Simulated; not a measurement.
Input file for the program:

Input:
```yaml
crystal:
  lattice:
    - [7.5408536627, 0.0, 0.0]
    - [0.0, 7.5408536627, 0.0]
    - [0.0, 0.0, 4.4903920328]
  atoms:
    - { symbol: La, position: [0.6803335876, 0.1803335876, 0.5] }
    - { symbol: La, position: [0.3196664124, 0.8196664124, 0.5] }
    - { symbol: La, position: [0.8196664124, 0.6803335876, 0.5] }
    - { symbol: La, position: [0.1803335876, 0.3196664124, 0.5] }
    - { symbol: Mg, position: [0.0, 0.0, 0.0] }
    - { symbol: Mg, position: [0.5, 0.5, 0.0] }
    - { symbol: Si, position: [0.1125102553, 0.6125102553, 0.0] }
    - { symbol: Si, position: [0.8874897447, 0.3874897447, 0.0] }
    - { symbol: Si, position: [0.3874897447, 0.1125102553, 0.0] }
    - { symbol: Si, position: [0.6125102553, 0.8874897447, 0.0] }
kpoints:
  mp_grid: { grid: [6, 6, 9] }
  band_path:
    path:
      - [[0.0, 0.0, 0.0], [0.0, 0.5, 0.0], [0.5, 0.5, 0.0], [0.0, 0.0, 0.0], [0.0, 0.0, 0.5], [0.0, 0.5, 0.5], [0.5, 0.5, 0.5], [0.0, 0.0, 0.5]]  # Γ-X-M-Γ-Z-R-A-Z
      - [[0.0, 0.5, 0.0], [0.0, 0.5, 0.5]]  # X-R
      - [[0.5, 0.5, 0.0], [0.5, 0.5, 0.5]]  # M-A
    npoints: 12
hamiltonian:
  xc: r2scan
  pseudopotentials: { paw: { folder: ./paw }, kind: paw }
scf:
  n_extra_bands: 20
  convergence: { dr2_threshold: 0.0000000001 }
  occupations: { method: gaussian, width: 0.05 }
checkpoint: { write: metal.run }
output:
  forces: true
  stress: true
  eigenvalues: true
  cutoff_correction: 700 eV
  dos:
    e_range: [-15.0, 12.0]
    de: 0.05
    nscf_kmesh: { grid: [9, 9, 14] }
    projected: { site_lists: { cell: [La, Mg, Si] } }
```

Output (shortened):

```
La: projections on atomic orbitals take those of the free atom [Kr 4d10] 4f0 5s2 5p6 5d1 6s2, of charge +0.00 (hamiltonian.pseudopotentials.projection_atoms) …
Pseudopotential: La, paw, valence charge 11
Pseudopotential: Mg, paw, valence charge 10
Pseudopotential: Si, paw, valence charge 4
Functional definition: r2SCAN
Crystal: 10 atoms, lattice volume = 255.344 Å³
Basis set: ecut = 500 eV, 6449 PW (Γ), exchange–correlation on 240×240×144 points (64 copies of the dense FFT grid, shifted against one another)
Bands: 60, of which v1, the nominal top of the filled ones, is band 40 counted from 1 (39 counted from 0)
Symmetry: 16 space group operations
Space group: P4/mbm (ITA 127), of the structure as read, at distance tolerance 6.3e-5 Å
k-points: 50 of 324
SCF iter   1: F=—  HF=-31475.936579 eV  |F-HF|=—  |Δ(HF+E_count)|=         —  Δρ=2.49e-2  dr2=3.21e0  dr2_τ=3.65e-2  ethr=3.10e-3  ⟨swp⟩=8.0  Hψ=13991  notcnv=0  defer=134
preconditioner: auto → Kerker (q_TF=auto, 2.248 Å⁻¹)
SCF iter   2: F=—  HF=-31476.040050 eV  |F-HF|=—  |Δ(HF+E_count)|=   1.03e-1  Δρ=1.68e-2  dr2=1.60e0  dr2_τ=7.58e-3  ethr=3.10e-3  ⟨swp⟩=2.8  Hψ=3876  notcnv=0  defer=703
SCF iter   3: F=—  HF=-31475.803507 eV  |F-HF|=—  |Δ(HF+E_count)|=   2.37e-1  Δρ=3.47e-3  dr2=6.20e-2  dr2_τ=9.38e-4  ethr=2.00e-3  ⟨swp⟩=3.8  Hψ=3687  notcnv=0  defer=703
SCF iter   4: F=—  HF=-31475.801780 eV  |F-HF|=—  |Δ(HF+E_count)|=   1.73e-3  Δρ=1.28e-3  dr2=9.88e-3  dr2_τ=2.25e-4  ethr=7.75e-5  ⟨swp⟩=3.9  Hψ=5637  notcnv=0  defer=696
SCF iter   5: F=—  HF=-31475.801438 eV  |F-HF|=—  |Δ(HF+E_count)|=   3.43e-4  Δρ=4.11e-4  dr2=9.71e-4  dr2_τ=7.90e-6  ethr=1.23e-5  ⟨swp⟩=2.0  Hψ=3612  notcnv=0  defer=696
SCF iter   6: F=—  HF=-31475.801466 eV  |F-HF|=—  |Δ(HF+E_count)|=   2.81e-5  Δρ=1.01e-4  dr2=6.64e-5  dr2_τ=3.95e-7  ethr=1.21e-6  ⟨swp⟩=2.0  Hψ=3047  notcnv=0  defer=696
SCF iter   7: F=—  HF=-31475.801476 eV  |F-HF|=—  |Δ(HF+E_count)|=   1.07e-5  Δρ=2.56e-5  dr2=3.32e-6  dr2_τ=2.40e-8  ethr=8.30e-8  ⟨swp⟩=2.3  Hψ=3740  notcnv=0  defer=696
SCF iter   8: F=—  HF=-31475.801458 eV  |F-HF|=—  |Δ(HF+E_count)|=   1.85e-5  Δρ=8.33e-6  dr2=2.80e-7  dr2_τ=2.20e-9  ethr=4.15e-9  ⟨swp⟩=2.0  Hψ=4751  notcnv=0  defer=696
SCF iter  12: F=-31475.801458 eV  HF=-31475.801458 eV  |F-HF|=1.46e-11  |Δ(HF+E_count)|=  9.46e-11  Δρ=3.54e-8  dr2=3.22e-12  dr2_τ=1.09e-13  ethr=1.00e-12  ⟨swp⟩=24.7  Hψ=22275  notcnv=0
SCF 1 converged in 12 iterations: F = -31475.801458 eV  dr2 = 3.22e-12
NSCF: frozen V_eff on 111 k-points
NSCF: frozen V_eff on 120 k-points
SCF converged after 12 iterations
Free energy (F): -31475.801458 eV
Harris-Foulkes:  -31475.801458 eV  (|F-HF|=1.46e-11)
Internal energy: -31475.794750 eV  (E = F + TS)
E sigma→0 (E₀):  -31475.798104 eV
Entropy (-TS):   -0.006708 eV (-0.671 meV/atom)
Estimated correction to a cutoff of 700 eV: -0.011042 eV
Fermi energy:    9.400583 eV
--- Per-component energies (eV) ---
  E_band       = -870.085034
  E_kinetic    = 1039.941182
  E_local      = -4833.520821  (includes V_loc(G=0)·N_el)
  E_nonlocal   = 822.196370
  E_hartree    = 1686.757841
  E_xc         = -798.492082
  E_vxc        = -900.365375  (∫ρ·V_xc dr)
  E_paw        = -24436.722998  (= ΣΔE_a)
  E_vpaw       = -414.965031  (= ΣTr[D̂ρ^β])
  E_aug_tail   = 0.000011  (compensation charges beyond the density's cutoff)
  E_vtau       = 43.112947  (kinetic-family band-sum trace: ∫τ·v_τ [+ j·A + Jᵃ·Aᵃ] dr)
  E_ewald      = -4955.868997
  E_core_change = -0.085256  (= ΣΔE_core)
  E_smearing   = -0.006708  (= −TS)
  E_closure    =  0.000000  (closes the sum)
  Σ components = -31475.801458   (vs F -31475.801458, Δ=0.00e0)
  [band-id]    e_kinetic+e_local+e_nonlocal+2·e_hartree+e_vxc+e_vpaw+e_augmentation_tail+e_vtau = -870.085035   (vs E_band -870.085034, Δ=-9.75e-7)
--- Forces (eV/Å), atoms counted from 1 ---
  atom   1  La    -0.00020123    -0.00020123     0.00000000
  atom   2  La     0.00020123     0.00020123     0.00000000
  atom   3  La     0.00020123    -0.00020123     0.00000000
  atom   4  La    -0.00020123     0.00020123     0.00000000
  atom   5  Mg     0.00000000     0.00000000     0.00000000
  atom   6  Mg     0.00000000     0.00000000     0.00000000
  atom   7  Si     0.00000370     0.00000370     0.00000000
  atom   8  Si    -0.00000370    -0.00000370     0.00000000
  atom   9  Si    -0.00000370     0.00000370     0.00000000
  atom  10  Si     0.00000370    -0.00000370     0.00000000
  max |Σ_I F_I| component: 2.78e-17 eV/Å
--- Stress (GPa, compression-positive) ---
        0.000802       0.000000       0.000000
        0.000000       0.000802       0.000000
        0.000000       0.000000       0.002041
  P = ⅓ Tr σ = 0.0012 GPa (0.012 kbar)
--- Band table (eV; the first three rows and the last of 50) ---
  k-point 0: bands = ["-69.4060", "-69.4060", "-34.5050", "-34.5050", "-34.5004", "-34.5004", "-34.5004", "-34.5004", "-24.2413", "-24.1696", "-24.1696", "-24.1534", "-8.0642", "-7.7888", "-7.7466", "-7.7466", "-7.5844", "-7.4520", "-7.4470", "-7.4470", …
  k-point 1: bands = ["-69.4060", "-69.4060", "-34.5050", "-34.5050", "-34.5004", "-34.5004", "-34.5004", "-34.5004", "-24.2401", "-24.1686", "-24.1686", "-24.1523", "-8.0531", "-7.7843", "-7.7413", "-7.7413", "-7.6254", "-7.4726", "-7.4726", "-7.4473", …
  k-point 2: bands = ["-69.4060", "-69.4060", "-34.5051", "-34.5051", "-34.5004", "-34.5004", "-34.5004", "-34.5004", "-24.2369", "-24.1660", "-24.1660", "-24.1497", "-8.0243", "-7.7729", "-7.7279", "-7.7279", "-7.7247", "-7.5363", "-7.5363", "-7.5103", …
  k-point 49: bands = ["-69.4060", "-69.4060", "-34.5052", "-34.5052", "-34.5004", "-34.5004", "-34.5004", "-34.5004", "-24.1877", "-24.1877", "-24.1615", "-24.1615", "-7.7637", "-7.7637", "-7.6949", "-7.6949", "-7.6599", "-7.6599", "-7.6421", "-7.6421", …
```

Cost: around 6 core-minutes (rough) on shared cores.

The first step of the workflow began from a Materials Project structure, measured or hypothetical; the Crystallography Open Database copy checked does not list it. Whether it is the stable phase at ambient conditions was not checked. The r²SCAN relaxation kept the symmetry of its start; its stability against distortions is not shown here. Spin–orbit coupling is left out wherever it is not named.

Potentials: the earlier of the program's two PAW sets. The files were generated under PBE; for other functionals the program regenerates the frozen cores, and for LDA and PBEsol the local potential too.

The program is a plane-wave DFT code.
